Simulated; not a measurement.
Input for the program (plane-wave DFT, PAW):

```yaml
crystal:
  lattice:
    - [4.9428524061, 0.0245231692, -0.0247209367]
    - [0.0245231692, 4.9671283659, 0.0115693984]
    - [-0.0247209367, 0.0115693984, 4.9828014398]
  atoms:
    - { symbol: Sr, position: [-0.0219874355, -0.040210855, -0.0064378629] }
    - { symbol: Tl, position: [-0.0168298639, 0.5062214471, 0.485293842] }
    - { symbol: Tl, position: [0.506073799, -0.0111282191, 0.4655433768] }
    - { symbol: Tl, position: [0.5327414778, 0.5451196496, 0.0555986214] }
basis:
  ecutwfc: 420
kpoints:
  mp_grid: { grid: [8, 8, 8] }
hamiltonian:
  xc: pbe
scf:
  occupations: { method: gaussian, width: 0.1 }
output:
  forces: true
  stress: true
  eigenvalues: true
```

It can be run as
```bash
dft run input.yaml --threads 1 --pin off --backend cpu --events-out ev --progress --plain --runs-dir out  # memory cap (--max-ram) not shown
```

These are results of DFT PBE, scalar-relativistic, plane waves, PAW, not measurements.

Part of what the program printed, abridged:

```
Pseudopotentials: kind: paw
Pseudopotential: Sr, paw, valence charge 10, recommended cutoff 420 eV (normal)
Pseudopotential: Tl, paw, valence charge 13, recommended cutoff 420 eV (normal)
Functional definition: PBE
Crystal: 4 atoms, lattice volume = 122.330 Å³
Basis set: ecut = 420 eV, 2405 PW (Γ), exchange–correlation on 72×72×72 points (8 copies of the dense FFT grid, shifted against one another)
Bands: 30, of which v1, the nominal top of the filled ones, is band 25 counted from 1 (24 counted from 0)
Symmetry: 1 space group operations
Space group: P1 (ITA 1), of the structure as read, at distance tolerance 5.0e-5 Å
k-points: 260 of 512 (time reversal used)
Initial density: superposition of atomic densities (neutral atoms: chi_scale 0, normalization atom), corrected by the library's trained network
Initial wavefunctions: pseudopotential atomic-orbital guess
Functional: x = pbe(κ = 0.804, μ = 0.21951497), c = pbe(β = 0.06672455)
SCF iter   1: F=—  HF=-37877.141936 eV  |F-HF|=—  |Δ(HF+E_count)|=         —  Δρ=1.07e-3  dr2=1.92e-3  ethr=1.77e-3  ⟨swp⟩=8.7  Hψ=43740  notcnv=0
SCF iter   2: F=—  HF=-37877.143020 eV  |F-HF|=—  |Δ(HF+E_count)|=   1.08e-3  Δρ=6.94e-4  dr2=9.31e-4  ethr=3.93e-6  ⟨swp⟩=2.8  Hψ=16719  notcnv=0  defer=5
SCF iter   3: F=—  HF=-37877.143066 eV  |F-HF|=—  |Δ(HF+E_count)|=   4.56e-5  Δρ=2.57e-4  dr2=1.22e-4  ethr=1.90e-6  ⟨swp⟩=3.0  Hψ=13892  notcnv=0  defer=5
SCF iter   4: F=—  HF=-37877.143076 eV  |F-HF|=—  |Δ(HF+E_count)|=   1.04e-5  Δρ=7.58e-5  dr2=1.04e-5  ethr=2.49e-7  ⟨swp⟩=2.0  Hψ=9053  notcnv=0  defer=5
SCF iter   5: F=—  HF=-37877.143081 eV  |F-HF|=—  |Δ(HF+E_count)|=   4.91e-6  Δρ=2.89e-5  dr2=1.89e-6  ethr=2.12e-8  ⟨swp⟩=3.0  Hψ=13975  notcnv=0  defer=5
SCF iter   6: F=—  HF=-37877.143081 eV  |F-HF|=—  |Δ(HF+E_count)|=   2.31e-9  Δρ=9.07e-6  dr2=2.96e-7  ethr=3.85e-9  ⟨swp⟩=2.0  Hψ=9195  notcnv=0  defer=5
SCF iter   7: F=-37877.143081 eV  HF=-37877.143081 eV  |F-HF|=5.31e-8  |Δ(HF+E_count)|=   3.17e-8  Δρ=3.83e-6  dr2=6.82e-8  ethr=2.04e-10  ⟨swp⟩=8.8  Hψ=36212  notcnv=0
SCF 1 converged in 7 iterations: F = -37877.143081 eV  dr2 = 6.82e-8
SCF converged after 7 iterations
Free energy (F): -37877.143081 eV
Harris-Foulkes:  -37877.143081 eV  (|F-HF|=5.31e-8)
Internal energy: -37877.125184 eV  (E = F + TS)
E sigma→0 (E₀):  -37877.134133 eV
Entropy (-TS):   -0.017897 eV (-4.474 meV/atom)
Fermi energy:    9.660769 eV
--- Per-component energies (eV) ---
  E_band       = -92.112595
  E_kinetic    = 1249.624021
  E_local      = -3493.679493  (includes V_loc(G=0)·N_el)
  E_nonlocal   = 1152.334101
  E_hartree    = 1225.413591
  E_xc         = -865.698895
  E_vxc        = -589.208818  (∫ρ·V_xc dr)
  E_paw        = -33189.072359  (= ΣΔE_a)
  E_vpaw       = -862.005737  (= ΣTr[D̂ρ^β])
  E_aug_tail   = 0.000100  (compensation charges beyond the density's cutoff)
  E_ewald      = -3956.046249
  E_smearing   = -0.017897  (= −TS)
--- Forces (eV/Å), atoms counted from 1 ---
  atom   1  Sr     0.82983696     1.14100411    -0.48162713
  atom   2  Tl     0.49430709    -0.53706196     0.55518622
  atom   3  Tl    -0.40845237     0.59703616     0.74170179
  atom   4  Tl    -0.91565112    -1.20092587    -0.81526431
--- Stress (GPa, compression-positive) ---
        3.329967       0.823331       0.470290
        0.823331       3.080582       0.574172
        0.470290       0.574172       2.825570
  P = ⅓ Tr σ = 3.0787 GPa (30.787 kbar)
--- Band table (eV; the first three rows and the last of 260) ---
  k-point 0: bands = ["-26.0393", "-8.1635", "-8.0999", "-8.0868", "-2.3436", "-2.2907", "-2.2101", "-2.1811", "-2.0975", "-1.9898", "-1.8833", "-1.7943", "-1.7582", "-1.6479", "-1.6311", "-1.5302", "-1.4674", "-1.4298", "-1.3885", "0.4535", "5.4539", "5.5916", "8.5874", "8.6999", "8.8380", "12.3140", "12.5840", "12.7937", "12.9083", "13.2149"]
  k-point 1: bands = ["-26.0392", "-8.1646", "-8.1065", "-8.0873", "-2.3328", "-2.2767", "-2.1993", "-2.1690", "-2.0834", "-1.9827", "-1.8873", "-1.7915", "-1.7574", "-1.6595", "-1.6310", "-1.5426", "-1.4858", "-1.4322", "-1.4033", "0.5517", "5.1556", "5.5441", "8.6195", "8.7424", "9.1500", "11.7187", "12.0872", "12.5228", "12.9757", "13.3301"]
  k-point 2: bands = ["-26.0389", "-8.1676", "-8.1217", "-8.0887", "-2.3048", "-2.2408", "-2.1746", "-2.1336", "-2.0460", "-1.9657", "-1.8977", "-1.7850", "-1.7558", "-1.6888", "-1.6315", "-1.5792", "-1.5340", "-1.4546", "-1.4210", "0.8313", "4.3484", "5.6547", "8.7214", "8.8242", "9.7863", "10.6757", "11.7017", "12.1641", "13.0208", "13.5306"]
  k-point 259: bands = ["-26.0373", "-8.1880", "-8.1235", "-8.1096", "-2.2734", "-2.2101", "-2.1365", "-2.0639", "-1.9974", "-1.9771", "-1.9014", "-1.8573", "-1.7609", "-1.7294", "-1.6920", "-1.6721", "-1.5418", "-1.5106", "-1.4163", "3.3307", "3.9122", "4.1029", "7.1671", "8.0281", "8.1448", "8.2669", "12.4284", "13.8924", "13.9880", "14.5061"]
```

The calculation finished and met its thresholds.

Spin–orbit coupling is left out, which can shift energies with elements as heavy as these.

Time and hardware: the PBE single point behind this (4 atoms in its input) took 74 s of wall time on one thread (processor not recorded). The program was a development build.
